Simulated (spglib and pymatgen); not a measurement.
An unreduced description of a crystal follows.

```xyz
6
Lattice="2.1455 3.7161 7.3036 -2.1455 3.7161 0.0000 -4.2910 0.0000 7.3036" Properties=species:S:1:pos:R:3 pbc="T T T"
Cd    -1.0146     6.3441     8.0117
Cd    -3.1601     2.6280     8.0117
I     -3.1601     5.1054     9.7339
I     -1.0146     3.8667     6.2896
I     -5.3056     3.8667     6.2896
I     -1.0146     1.3893     2.4303
```

Problem. Find the space group, the conventional cell and the occupied Wyckoff positions.

Solution. Trigonal, point group -3m, Pearson symbol hP3, CdI2 type structure; the primitive cell holds 3 atoms. Sites, in one of the equivalent choices of origin:

Space group P-3m1 (No. 164); a = b = 4.2910 Å, c = 7.3036 Å, α = β = 90.00°, γ = 120.00°

```tsv
atom	site	symmetry	x	y	z
Cd	1a	-3m.	0.0000	0.0000	0.0000
I	2d	3m.	0.3333	0.6667	0.2358
```

The structure is the DFT-relaxed one (GGA, GGA+U or r2SCAN) of Materials Project entry mp-567259. By spglib and pymatgen, symprec 0.01 Å.
